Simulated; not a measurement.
A run. Input:

Input:
```yaml
crystal:
  lattice:
    - [10.7305275962, 0.0, 0.0]
    - [-5.3652637981, 9.2929094943, 0.0]
    - [0.0, 0.0, 10.8979478132]
  atoms:
    - { symbol: Ge, position: [0.1323562793, 0.8676437207, 0.0] }
    - { symbol: Ge, position: [0.2647125585, 0.1323562793, 0.0] }
    - { symbol: Ge, position: [0.4190128036, 0.2095064018, 0.1870513232] }
    - { symbol: Ge, position: [0.6666666667, 0.3333333333, 0.1122620018] }
    - { symbol: Ge, position: [0.6666666667, 0.3333333333, 0.8877379982] }
    - { symbol: Ge, position: [0.7904935982, 0.5809871964, 0.8129486768] }
    - { symbol: Ge, position: [0.8676437207, 0.7352874415, 0.0] }
    - { symbol: Ge, position: [0.0, 0.6196127543, 0.6878259818] }
    - { symbol: Ge, position: [0.0, 0.3803872457, 0.6878259818] }
    - { symbol: Ge, position: [0.7904935982, 0.2095064018, 0.8129486768] }
    - { symbol: Ge, position: [0.8676437207, 0.1323562793, 0.0] }
    - { symbol: Ge, position: [0.0, 0.7569791823, 0.5] }
    - { symbol: Ge, position: [0.2095064018, 0.7904935982, 0.1870513232] }
    - { symbol: Ge, position: [0.2095064018, 0.7904935982, 0.8129486768] }
    - { symbol: Ge, position: [0.3333333333, 0.6666666667, 0.1122620018] }
    - { symbol: Ge, position: [0.3333333333, 0.6666666667, 0.8877379982] }
    - { symbol: Ge, position: [0.2095064018, 0.4190128036, 0.1870513232] }
    - { symbol: Ge, position: [0.3803872457, 0.3803872457, 0.3121740182] }
    - { symbol: Ge, position: [0.6196127543, 0.6196127543, 0.6878259818] }
    - { symbol: Ge, position: [0.5809871964, 0.7904935982, 0.8129486768] }
    - { symbol: Ge, position: [0.0, 0.2430208177, 0.5] }
    - { symbol: Ge, position: [0.2095064018, 0.4190128036, 0.8129486768] }
    - { symbol: Ge, position: [0.1323562793, 0.2647125585, 0.0] }
    - { symbol: Ge, position: [0.3803872457, 0.3803872457, 0.6878259818] }
    - { symbol: Ge, position: [0.2430208177, 0.2430208177, 0.5] }
    - { symbol: Ge, position: [0.4190128036, 0.2095064018, 0.8129486768] }
    - { symbol: Ge, position: [0.7352874415, 0.8676437207, 0.0] }
    - { symbol: Ge, position: [0.5809871964, 0.7904935982, 0.1870513232] }
    - { symbol: Ge, position: [0.0, 0.6196127543, 0.3121740182] }
    - { symbol: Ge, position: [0.7569791823, 0.7569791823, 0.5] }
    - { symbol: Ge, position: [0.6196127543, 0.6196127543, 0.3121740182] }
    - { symbol: Ge, position: [0.7904935982, 0.5809871964, 0.1870513232] }
    - { symbol: Ge, position: [0.3803872457, 0.0, 0.3121740182] }
    - { symbol: Ge, position: [0.2430208177, 0.0, 0.5] }
    - { symbol: Ge, position: [0.3803872457, 0.0, 0.6878259818] }
    - { symbol: Ge, position: [0.6196127543, 0.0, 0.6878259818] }
    - { symbol: Ge, position: [0.6196127543, 0.0, 0.3121740182] }
    - { symbol: Ge, position: [0.7569791823, 0.0, 0.5] }
    - { symbol: Ge, position: [0.7904935982, 0.2095064018, 0.1870513232] }
    - { symbol: Ge, position: [0.0, 0.3803872457, 0.3121740182] }
kpoints:
  mp_grid: { grid: [3, 3, 3] }
basis: { xc_grid: 2 }
hamiltonian:
  xc: pbe
  pseudopotentials: { kind: paw }
scf:
  occupations: { method: gaussian, width: 0.01 }
relax:
  f_tol: 0.01
  max_steps: 60
  cell: { stress_tol: 0.008 }
output: { eigenvalues: true }
```

Output (shortened):

```
Pseudopotential: Ge, paw, valence charge 14
Functional definition: PBE
Crystal: 40 atoms, lattice volume = 1086.720 Å³
Basis set: ecut = 420 eV, 21175 PW (Γ), exchange–correlation on 144×144×150 points (8 copies of the dense FFT grid, shifted against one another)
Bands: 336, of which v1, the nominal top of the filled ones, is band 280 counted from 1 (279 counted from 0)
Symmetry: 24 space group operations
Space group: P6/mmm (ITA 191), of the structure as read, at distance tolerance 1.0e-4 Å
k-points: 6 of 27
SCF 1 converged in 9 iterations: F = -171797.492775 eV  dr2 = 6.00e-8
relax step   1: F+E_penalty+E_count = -171797.49277486 eV  Δ(F+E_penalty+E_count) = +0.000e0 eV  max|allowed force component| = 5.018e-3 eV/Å  Δτ_max = 0.0000 Å  P = +0.015 GPa  Ω = 1086.720 Å³  (9 SCF iters, dr2 threshold 1.00e-7 eV, accepted)
Crystal: 40 atoms, lattice volume = 1087.003 Å³
Basis set: ecut = 420 eV, 21199 PW (Γ), exchange–correlation on 144×144×150 points (8 copies of the dense FFT grid, shifted against one another)
SCF 2 converged in 6 iterations: F = -171797.492761 eV  dr2 = 7.06e-10
relax step   2: F+E_penalty+E_count = -171797.49276094 eV  Δ(F+E_penalty+E_count) = +1.392e-5 eV  max|allowed force component| = 7.285e-4 eV/Å  Δτ_max = 0.0004 Å  P = +0.001 GPa  Ω = 1087.003 Å³  energy of the carried Pulay correction = -3.836e-5 eV  (6 SCF …
Crystal: 40 atoms, lattice volume = 1087.003 Å³
SCF 3 converged in 8 iterations: F = -171797.492797 eV  dr2 = 6.64e-12
relax step   3: F+E_penalty+E_count = -171797.49279694 eV  Δ(F+E_penalty+E_count) = -3.600e-5 eV  max|allowed force component| = 7.326e-4 eV/Å  Δτ_max = 0.0000 Å  P = +0.001 GPa  Ω = 1087.003 Å³  stress off target by 3.71e-3 GPa  SCF on the basis re-selected …
SCF converged after 8 iterations
Free energy (F): -171797.492797 eV
Harris-Foulkes:  -171797.492797 eV  (|F-HF|=2.91e-11)
Internal energy: -171797.492797 eV  (E = F + TS)
E sigma→0 (E₀):  -171797.492797 eV
Fermi energy:    5.936696 eV
--- Per-component energies (eV) ---
  E_band       = -7087.262932
  E_kinetic    = 4433.871203
  E_local      = -112832.435224  (includes V_loc(G=0)·N_el)
  E_nonlocal   = 16726.545700
  E_hartree    = 49825.288854
  E_xc         = -3010.444751
  E_vxc        = -2567.084240  (∫ρ·V_xc dr)
  E_paw        = -80784.527371  (= ΣΔE_a)
  E_vpaw       = -12498.749823  (= ΣTr[D̂ρ^β])
  E_aug_tail   = 0.011927  (compensation charges beyond the density's cutoff)
  E_ewald      = -46155.803137
  E_smearing   =  0.000000  (= −TS)
  E_closure    =  0.000000  (closes the sum)
  Σ components = -171797.492797   (vs F -171797.492797, Δ=0.00e0)
--- Forces (eV/Å), atoms counted from 1 ---
  atom   1  Ge    -0.00040408     0.00023330     0.00000000
  atom   2  Ge    -0.00040408    -0.00023330     0.00000000
  atom   3  Ge     0.00023899     0.00013798    -0.00008114
  atom   4  Ge     0.00000000     0.00000000     0.00073255
  atom   5  Ge     0.00000000     0.00000000    -0.00073255
  atom   6  Ge     0.00000000    -0.00027596     0.00008114
  atom   7  Ge     0.00000000     0.00046659     0.00000000
  atom   8  Ge     0.00007159    -0.00012399     0.00049047
  atom   9  Ge    -0.00007159     0.00012399     0.00049047
  atom  10  Ge    -0.00023899     0.00013798     0.00008114
  atom  11  Ge     0.00040408    -0.00023330     0.00000000
  atom  12  Ge    -0.00004522     0.00007831     0.00000000
  atom  13  Ge     0.00023899    -0.00013798    -0.00008114
  atom  14  Ge     0.00023899    -0.00013798     0.00008114
  atom  15  Ge     0.00000000     0.00000000     0.00073255
  atom  16  Ge     0.00000000     0.00000000    -0.00073255
  atom  17  Ge     0.00000000     0.00027596    -0.00008114
  atom  18  Ge     0.00007159     0.00012399    -0.00049047
  atom  19  Ge    -0.00007159    -0.00012399     0.00049047
  atom  20  Ge    -0.00023899    -0.00013798     0.00008114
  atom  21  Ge     0.00004522    -0.00007831     0.00000000
  atom  22  Ge     0.00000000     0.00027596     0.00008114
  atom  23  Ge     0.00000000    -0.00046659     0.00000000
  atom  24  Ge     0.00007159     0.00012399     0.00049047
  atom  25  Ge    -0.00004522    -0.00007831     0.00000000
  atom  26  Ge     0.00023899     0.00013798     0.00008114
  atom  27  Ge     0.00040408     0.00023330     0.00000000
  atom  28  Ge    -0.00023899    -0.00013798    -0.00008114
  atom  29  Ge     0.00007159    -0.00012399    -0.00049047
  atom  30  Ge     0.00004522     0.00007831     0.00000000
  atom  31  Ge    -0.00007159    -0.00012399    -0.00049047
  atom  32  Ge     0.00000000    -0.00027596    -0.00008114
  atom  33  Ge     0.00014317     0.00000000    -0.00049047
  atom  34  Ge    -0.00009043     0.00000000     0.00000000
  atom  35  Ge     0.00014317     0.00000000     0.00049047
  atom  36  Ge    -0.00014317     0.00000000     0.00049047
  atom  37  Ge    -0.00014317     0.00000000    -0.00049047
  atom  38  Ge     0.00009043     0.00000000     0.00000000
  atom  39  Ge    -0.00023899     0.00013798    -0.00008114
  atom  40  Ge    -0.00007159     0.00012399    -0.00049047
  max |Σ_I F_I| component: 1.93e-17 eV/Å
--- Stress (GPa, compression-positive) ---
        0.003438       0.000000       0.000000
        0.000000       0.003438       0.000000
        0.000000       0.000000      -0.003715
  P = ⅓ Tr σ = 0.0011 GPa (0.011 kbar)
--- Band table (eV; the first three rows and the last of 6) ---
  k-point 0: bands = ["-18.4720", "-18.4605", "-18.4466", "-18.4466", "-18.4440", "-18.4440", "-18.4349", "-18.4244", "-18.4244", "-18.4216", "-18.4216", "-18.4025", "-18.4021", "-18.3952", "-18.3773", "-18.3773", "-18.3766", "-18.3766", "-18.3662", …
  k-point 1: bands = ["-18.4720", "-18.4605", "-18.4466", "-18.4466", "-18.4440", "-18.4440", "-18.4349", "-18.4244", "-18.4244", "-18.4216", "-18.4216", "-18.4025", "-18.4021", "-18.3952", "-18.3773", "-18.3773", "-18.3766", "-18.3766", "-18.3661", …
  k-point 2: bands = ["-18.4708", "-18.4604", "-18.4496", "-18.4477", "-18.4436", "-18.4426", "-18.4332", "-18.4287", "-18.4267", "-18.4192", "-18.4169", "-18.4059", "-18.4016", "-18.3919", "-18.3825", "-18.3806", "-18.3770", "-18.3756", "-18.3666", …
  k-point 5: bands = ["-18.4700", "-18.4604", "-18.4497", "-18.4497", "-18.4426", "-18.4426", "-18.4305", "-18.4299", "-18.4299", "-18.4162", "-18.4162", "-18.4084", "-18.4013", "-18.3897", "-18.3834", "-18.3834", "-18.3762", "-18.3762", "-18.3685", …
--- Relaxed structure (2 steps of the walk, 2 accepted, 1 SCFs on fresh bases) ---
  F+E_penalty+E_count = -171797.49279694 eV   max|allowed force component| = 7.326e-4 eV/Å   (the final SCF, on the basis selected at the relaxed cell)
  cell:  # Å, volume = 1087.0034 Å³
    - [10.730510367337013, 0.0, 0.0]
    - [-5.3652551836685065, 9.29289457368614, 0.0]
    - [0.0, 0.0, 10.90082866932037]
  atoms:
    - { symbol: Ge, position: [0.13237713249542382, 0.8676228675045766, 0.0] }
    - { symbol: Ge, position: [0.2647542649908473, 0.13237713249542368, 0.0] }
    - { symbol: Ge, position: [0.4189861023033434, 0.20949305115167174, 0.18706438714527898] }
    - { symbol: Ge, position: [0.6666666666666667, 0.33333333333333337, 0.1122779281991784] }
    - { symbol: Ge, position: [0.6666666666666667, 0.33333333333333337, 0.8877220718008217] }
    - { symbol: Ge, position: [0.7905069488483283, 0.5810138976966567, 0.8129356128547212] }
    - { symbol: Ge, position: [0.8676228675045765, 0.7352457350091529, 0.0] }
    - { symbol: Ge, position: [5.55145473624303e-17, 0.6196106557320242, 0.6878126121381927] }
    - { symbol: Ge, position: [0.0, 0.3803893442679758, 0.6878126121381927] }
    - { symbol: Ge, position: [0.7905069488483282, 0.20949305115167174, 0.8129356128547212] }
    - { symbol: Ge, position: [0.8676228675045763, 0.13237713249542368, 0.0] }
    - { symbol: Ge, position: [1.1102477125351522e-16, 0.7569717259455142, 0.5000000000000001] }
    - { symbol: Ge, position: [0.20949305115167174, 0.7905069488483284, 0.18706438714527898] }
    - { symbol: Ge, position: [0.20949305115167174, 0.7905069488483284, 0.8129356128547212] }
    - { symbol: Ge, position: [0.33333333333333337, 0.6666666666666669, 0.1122779281991784] }
    - { symbol: Ge, position: [0.33333333333333337, 0.6666666666666669, 0.8877220718008217] }
    - { symbol: Ge, position: [0.20949305115167174, 0.4189861023033435, 0.18706438714527898] }
    - { symbol: Ge, position: [0.3803893442679758, 0.3803893442679758, 0.31218738786180744] }
    - { symbol: Ge, position: [0.6196106557320242, 0.6196106557320242, 0.6878126121381927] }
    - { symbol: Ge, position: [0.5810138976966566, 0.7905069488483284, 0.8129356128547212] }
    - { symbol: Ge, position: [2.775804440662848e-17, 0.24302827405448596, 0.5000000000000001] }
    - { symbol: Ge, position: [0.20949305115167174, 0.4189861023033435, 0.8129356128547212] }
    - { symbol: Ge, position: [0.13237713249542368, 0.26475426499084737, 0.0] }
    - { symbol: Ge, position: [0.3803893442679758, 0.3803893442679758, 0.6878126121381927] }
    - { symbol: Ge, position: [0.24302827405448593, 0.24302827405448596, 0.5000000000000001] }
    - { symbol: Ge, position: [0.4189861023033434, 0.20949305115167174, 0.8129356128547212] }
    - { symbol: Ge, position: [0.7352457350091528, 0.8676228675045766, 0.0] }
    - { symbol: Ge, position: [0.5810138976966566, 0.7905069488483284, 0.18706438714527898] }
    - { symbol: Ge, position: [5.551269268208449e-17, 0.6196106557320242, 0.31218738786180744] }
    - { symbol: Ge, position: [0.7569717259455141, 0.7569717259455142, 0.5000000000000001] }
    - { symbol: Ge, position: [0.6196106557320242, 0.6196106557320242, 0.31218738786180744] }
    - { symbol: Ge, position: [0.7905069488483283, 0.5810138976966567, 0.18706438714527898] }
    - { symbol: Ge, position: [0.3803893442679758, 0.0, 0.31218738786180744] }
    - { symbol: Ge, position: [0.2430282740544859, 0.0, 0.5000000000000001] }
    - { symbol: Ge, position: [0.3803893442679758, 0.0, 0.6878126121381927] }
    - { symbol: Ge, position: [0.6196106557320241, 0.0, 0.6878126121381927] }
    - { symbol: Ge, position: [0.6196106557320241, 0.0, 0.31218738786180744] }
    - { symbol: Ge, position: [0.756971725945514, 0.0, 0.5000000000000001] }
    - { symbol: Ge, position: [0.7905069488483282, 0.20949305115167174, 0.18706438714527898] }
    - { symbol: Ge, position: [0.0, 0.3803893442679758, 0.31218738786180744] }
```

Cost: very roughly 8 core-minutes on shared cores.

The start of the workflow was typed in or built on a structure type; neither database checked (COD, Materials Project) lists it. It is not the phase usual at ambient conditions (space group No. 227). Symmetry was held in the PBE relaxation; whether a distortion lowers the energy is not shown. Spin–orbit coupling is left out wherever it is not named.

Potentials: the later of the program's two PAW sets.

The program is a plane-wave DFT code.
